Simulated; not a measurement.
An input (plane waves, PAW) for RaSe in the antiNiAs structure that has something wrong with it:

```yaml
crystal:
  lattice:
    - [4.622398303261, -2.886752555663e-11, 0.0]
    - [-2.311199151605, 4.003114357048, 0.0]
    - [0.0, 0.0, 8.1542936665]
  atoms:
    - { symbol: Ra, position: [0.3333333333333, 0.6666666666667, 0.25] }
    - { symbol: Ra, position: [0.6666666666667, 0.3333333333333, 0.75] }
    - { symbol: Se, position: [0.0, 0.0, 0.0] }
    - { symbol: Se, position: [0.0, 0.0, 0.5] }
basis:
  ecutwfc: 600
  ecutrho_ratio: 0
kpoints:
  mp_grid: { grid: [6, 6, 4] }
hamiltonian:
  xc: pbesol
scf:
  occupations: { method: gaussian, width: 0.05 }
  max_iter: 80
output:
  forces: true
  stress: true
```

Launched as:
```sh
dft run input.yaml --threads 4 --pin off --max-ram 4096MiB --backend cpu --events-out ev --progress --plain --runs-dir out
```

What is wrong with it?

A density cutoff under the waves'. Against the sound input: basis.ecutrho_ratio: 5 → 0 (the cap on iterations is only a precaution).

What the program printed:

```
Error: invalid value for `basis.ecutrho_ratio`: must be in [1, 1024]; got 0
```

The input was refused before any iteration. Cost: 0.08 s on 4 threads of Arm Neoverse V2, on a shared host, peak memory 0.082 GiB. The run before the change (PBEsol, 600 eV, 6×6×4 mesh) gave:

```tsv
run	P (GPa)	gap on the mesh (eV)	cell moment (μB)	largest force component (eV/Å)
sound	0.0	1.66	–	0.000
```

This is a trial structure: the heavier alkaline earths' oxides and chalcogenides take the rock-salt structure.

Of that run: Semilocal functionals underestimate band gaps, commonly by a third or more.
